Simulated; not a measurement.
Question: Each is relaxed and computed with PBE in a plane-wave PAW code. Which is the only metal?
A) PtSe2, CdI2 type, its layers drifted far apart (c = 6.48 Å) for want of a dispersion correction
B) GePt, I4_1md (Pt on 4a, Ge on 4a)
C) GeS2, R-3m (Ge on 3a, S on 6c)
D) GeS, P4/nmm (Ge on 2c, S on 2a)

Answer: B, GePt, I4_1md (Pt on 4a, Ge on 4a). GePt: metal; PtSe2: gap 0.81 eV (indirect); GeS2: gap 0.67 eV (indirect); GeS: gap 0.53 eV (indirect). Constructed cells (a structure type filled with these elements, in neither database checked): GePt, I4_1md (Pt on 4a, Ge on 4a); GeS2, R-3m (Ge on 3a, S on 6c); GeS, P4/nmm (Ge on 2c, S on 2a). Relaxed far from the usual cell of the phase: PtSe2, CdI2 type. Its gap comes from the overly wide layer spacing: real bulk PtSe2, with its layers closer together, is a semimetal. Weakly bound layers, chains or molecules computed without a dispersion correction, so cells and soft constants are ill determined: PtSe2, CdI2 type; GeS2, R-3m (Ge on 3a, S on 6c); GeS, P4/nmm (Ge on 2c, S on 2a). All cells were relaxed under the symmetry of their starts (and spin orders); stability against distortions was not tested throughout. Rows with no word on spin ran without spin polarisation. Spin–orbit coupling is left out wherever it is not named.

Potentials: the later of the program's two PAW sets.
